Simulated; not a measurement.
Input:

SrSi:
```cif
data_Si4Sr4
_chemical_formula_sum 'Sr4 Si4'
_space_group_name_H-M_alt 'Cmcm'
_space_group_IT_number 63
_space_group_name_Hall '-C 2c 2'
_cell_length_a 4.81786
_cell_length_b 11.37347
_cell_length_c 4.04911
_cell_angle_alpha 90.000
_cell_angle_beta 90.000
_cell_angle_gamma 90.000
loop_
_atom_site_label
_atom_site_type_symbol
_atom_site_symmetry_multiplicity
_atom_site_Wyckoff_symbol
_atom_site_fract_x
_atom_site_fract_y
_atom_site_fract_z
_atom_site_occupancy
Sr1 Sr 4 c 0.00000 0.63911 0.25000 1
Si1 Si 4 c 0.00000 0.06396 0.75000 1
```
(The calculation used a cell of 4 atoms; values per cell refer to that cell.)

This is the PBE-relaxed structure.

All from the unnamed program at the PBE level (PAW), unless another level is named. Predict the highest zone-centre frequency.

41.5 meV.

Next, the bulk modulus (Birch–Murnaghan fit)?

42.8 GPa.

The workflow started from a Materials Project entry (that database holds measured and hypothetical structures alike); the Crystallography Open Database files this formula in space group No. 63, but the cells were not matched. Its standing as an ambient phase is unchecked. The cell was relaxed with PBE under the symmetry of its start; of distortions, only those at the zone centre were tested.

Potentials: the later of the program's two PAW sets.
